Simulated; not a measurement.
**Is this PdPtC₆N₆ stable against decomposition?**

Level of theory: DFT PBE, scalar-relativistic, plane waves, PAW. All cells share a 420 eV cutoff and Γ-centred k meshes spaced at most about 0.3 Å⁻¹ (about 0.25 or finer for metals, 2π included). No spin polarisation.

Energies over the elements count from the elements' standard structures at the same level (N₂ as a molecule), with no fitted energy shifts.

Temperature and zero-point effects are left out. Spin–orbit coupling, which can matter for Pt, is left out. The reference form of C is held partly by dispersion forces, which this level lacks.

The competitors are the elements and 6 reference phases of this chemical system (from databases or known types, among them C2N3, C3N4, CN, PdPt, PdPt3), relaxed at the same level; some compounds that the Crystallography Open Database lists aren't among them, so the margin is a lower bound.

The candidate was reached from: cyanide-bridged rock-salt net of two metals, 0 guest cations a cell.

```
Pd Pt C N
1.0
     0.00000    5.33631    5.33631
     5.33631    0.00000    5.33631
     5.33631    5.33631    0.00000
Pd Pt C N
1 1 6 6
Direct
  0.00000 0.00000 0.00000
  0.50000 0.50000 0.50000
  0.80425 0.19575 0.19575
  0.19575 0.80425 0.19575
  0.19575 0.19575 0.80425
  0.19575 0.80425 0.80425
  0.80425 0.19575 0.80425
  0.80425 0.80425 0.19575
  0.69495 0.30505 0.30505
  0.30505 0.69495 0.30505
  0.30505 0.30505 0.69495
  0.30505 0.69495 0.69495
  0.69495 0.30505 0.69495
  0.69495 0.69495 0.30505
```

**Question.** Where does it stand against these competitors?

**Answer.** Not stable. Its formation energy is 0.679 eV/atom. The lowest competing mixture at this composition is this:

| phase | space group | source | share of atoms | ΔE_f (eV/atom) |
| --- | --- | --- | --- | --- |
| C | - | element | 0.4286 | -0.0002 |
| N₂ gas | - | element | 0.4286 | 0.000 |
| PdPt | R-3m (No. 166) | Materials Project | 0.1429 | -0.034 |

The lowest database cell of C (-0.0002) lies slightly below the reference, hence the non-zero entry.

The mixture lies at -0.005 eV/atom, and the candidate lies at least 0.68 eV/atom above it. The candidate matches no cell in the subsets of the Crystallography Open Database and the Materials Project at hand. Such a cell could exist only far from equilibrium.
